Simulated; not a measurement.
BN (zinc blende, F-43m) at seven volumes, PBEsol (plane waves, PAW), scaled uniformly. One row is withheld.

| V (Å³/atom) | P (GPa) |
|---|---|
| 5.330 | 43.09 |
| 5.505 | ? |
| 5.681 | 12.39 |
| 5.857 | -0.01 |
| 6.033 | -10.78 |
| 6.208 | -20.15 |
| 6.384 | -28.30 |

Q: Fit the shown pressures and predict the withheld one.

A: P = (3/2)B₀(x^(7/2) − x^(5/2))[1 + (3/4)(B′ − 4)(x − 1)] with x = (V₀/V)^(2/3). Least squares on the six rows gives V₀ = 5.857 Å³/atom, B₀ = 385 GPa, B′ = 3.67. At V = 5.505, x = 1.0422 and P = 26.73 GPa. The run itself gave 26.65 GPa.

Symmetry was held in the PBEsol relaxation.

Potentials: the earlier of the program's two PAW sets. The files were generated under PBE; for other functionals the program regenerates the frozen cores, and for LDA and PBEsol the local potential too.
